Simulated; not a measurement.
A starting guess for GePt:

```
CELL_PARAMETERS angstrom
      3.12015     0.00000     0.00000
      0.00000     3.12015     0.00000
      0.00000     0.00000     3.12015
ATOMIC_POSITIONS crystal
  Pt 0.00000 0.00000 0.00000
  Ge 0.50000 0.50000 0.50000
```

Question: What pressure does plane-wave PAW r²SCAN find here?

Answer: 6.5 GPa.

Question: Cell and atoms are relaxed under the start's symmetry. What changes?

Answer: The volume grows by 3.5 % and the energy changes by -11 meV/atom; space group Pm-3m. Structure at the end of this first relaxation, on a coarse k-mesh:
```
CELL_PARAMETERS angstrom
      3.15642     0.00000     0.00000
      0.00000     3.15642     0.00000
      0.00000     0.00000     3.15642
ATOMIC_POSITIONS crystal
  Pt 0.00000 0.00000 0.00000
  Ge 0.50000 0.50000 0.50000
```

The cell is a constructed one: a structure type filled with these elements; neither database checked (COD, Materials Project) lists it. COD files the formula under space group No. 62. Whether it is the stable phase at ambient conditions was not checked. The cell was relaxed with r²SCAN under the symmetry of its start; its stability against distortions is not shown here. No spin polarisation was allowed. Scalar-relativistic: spin–orbit coupling is off unless named, which matters more the heavier the elements.

Potentials: the earlier of the program's two PAW sets. The files were generated under PBE; for other functionals the program regenerates the frozen cores, and for LDA and PBEsol the local potential too.
